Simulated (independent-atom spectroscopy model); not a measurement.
X-ray reflectivity of WO₃ / Ir / Cr / MgO

Simulated: specular X-ray reflectivity by Parratt recursion with Névot-Croce roughness and Henke factors; no beam divergence or background; θ is the grazing angle of incidence, not 2θ. Photon energy 8047.8 eV; layers from the top.

```tsv
layer	density (g/cm³)	thickness (nm)	roughness of its top (nm)
WO₃	6.36	2.69	0.9
Ir	19.18	12.3	0.76
Cr	7.1	11	0.43
MgO	3.58	substrate	0.5
```

(θ (°), log₁₀ R): (0.090, -0.01), (0.130, -0.02), (0.170, -0.03), (0.210, -0.03), (0.250, -0.04), (0.290, -0.05), (0.330, -0.06), (0.370, -0.08), (0.410, -0.10), (0.450, -0.13), (0.490, -0.19), (0.530, -0.29), (0.570, -0.52), (0.610, -1.12), (0.650, -1.93), (0.690, -1.69), (0.730, -1.65), (0.770, -1.72), (0.810, -1.92), (0.850, -2.37), (0.890, -3.31), (0.930, -3.03), (0.970, -2.62), (1.010, -2.56), (1.050, -2.65), (1.090, -2.75), (1.130, -2.86), (1.170, -3.13), (1.210, -3.81), (1.250, -3.84), (1.290, -3.22), (1.330, -3.04), (1.370, -3.11), (1.410, -3.34), (1.450, -3.64), (1.490, -3.96), (1.530, -4.57), (1.570, -4.64), (1.610, -3.93), (1.650, -3.65), (1.690, -3.64), (1.730, -3.83), (1.770, -4.20), (1.810, -4.74), (1.850, -5.31), (1.890, -5.25), (1.930, -4.76), (1.970, -4.44), (2.010, -4.31), (2.050, -4.34), (2.090, -4.51), (2.130, -4.79), (2.170, -5.13), (2.210, -5.38), (2.250, -5.42), (2.290, -5.29), (2.330, -5.12), (2.370, -5.01), (2.410, -5.00), (2.450, -5.09)

The reflectivity stays below one half from 0.57° on. Away from its ends the grid shows 6 minima deeper than 0.02 in log₁₀ R, and log₁₀ R is -5.1 at 2.45°.
